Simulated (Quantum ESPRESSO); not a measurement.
Field gradients of Ba$_{2}$ZnWO$_{6}$ from a PBE PAW density (pw.x of a modified build of Quantum ESPRESSO, JTH datasets) with the all-electron reconstruction of Petrilli and co-workers, 22.5 Ha, k-mesh 5×5×5 through Γ:

```yaml
crystal:
  lattice:
    - [0.00000, 4.13025, 4.13025]
    - [4.13025, 0.00000, 4.13025]
    - [4.13025, 4.13025, 0.00000]
  atoms:
    - { symbol: Ba, position: [0.75000, 0.75000, 0.75000] }
    - { symbol: Ba, position: [0.25000, 0.25000, 0.25000] }
    - { symbol: Zn, position: [0.50000, 0.50000, 0.50000] }
    - { symbol: W, position: [0.00000, 0.00000, 0.00000] }
    - { symbol: O, position: [0.75750, 0.24250, 0.75750] }
    - { symbol: O, position: [0.24250, 0.75750, 0.24250] }
    - { symbol: O, position: [0.75750, 0.24250, 0.24250] }
    - { symbol: O, position: [0.24250, 0.75750, 0.75750] }
    - { symbol: O, position: [0.75750, 0.75750, 0.24250] }
    - { symbol: O, position: [0.24250, 0.24250, 0.75750] }
```
The cell was made here from a computed Materials Project entry: O5 and its equivalents moved by 0.04 Å along (0.00, -1.00, 0.00), space group kept. The parent is Ba2ZnWO6 in Fm-3m; whether this form has been observed was not checked. Stability against distortions was not tested. The run has no spin polarisation.

Vzz is the sum of three terms, each taken along its main axis: the smooth valence density, the ions (nucleus and frozen core) with the augmentation charges of all other spheres, and the all-electron minus smooth density in the atom's own sphere. The split hangs on the datasets.  Cores are frozen. Against all-electron runs on small test molecules, this scheme's |Vzz| missed by −2 to +6 % on O.

```csv
site,smooth valence density,ions and other spheres,own sphere,Vzz (a.u.)
"O (atoms 5, 6, 7, 8, 9, 10)",-0.174,0.271,(withheld),(withheld)
```

### Question
Some entries are withheld; supply them.

### Answer

- O (atoms 5, 6, 7, 8, 9, 10), own sphere: 0.297
- O (atoms 5, 6, 7, 8, 9, 10), Vzz (a.u.): 0.394
